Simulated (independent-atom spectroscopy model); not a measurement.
# Microprobe k-ratios of ScF₃

Material: ScF₃, density 2.393 g/cm³ (from a cell in the Crystallography Open Database). k-ratios are calculated against notional pure-element standards by Monte Carlo with 8000 tracks; absorption is included, secondary fluorescence is not, and H to Be give no line. Absorption of lines under 1 keV comes from tables that are poor there, so their k-ratios are uncertain by tens of per cent; lines near an edge of the matrix are ill-defined too.

Beam 25 keV at normal incidence, take-off angle 40°.

```tsv
line	mass share (%)	k-ratio	k / mass fraction	escaping fraction	mean depth (nm)
Sc Kα	44.1	0.414	0.94	0.92	1800
F Kα	55.9	0.104	0.19	0.09	2100
```

Run: 1.1 s of CPU time on 1 thread of Intel(R) Xeon(R) Processor @ 2.60GHz (shared host), peak memory 0.87 GiB. The time includes the standards where they had not yet been cached.
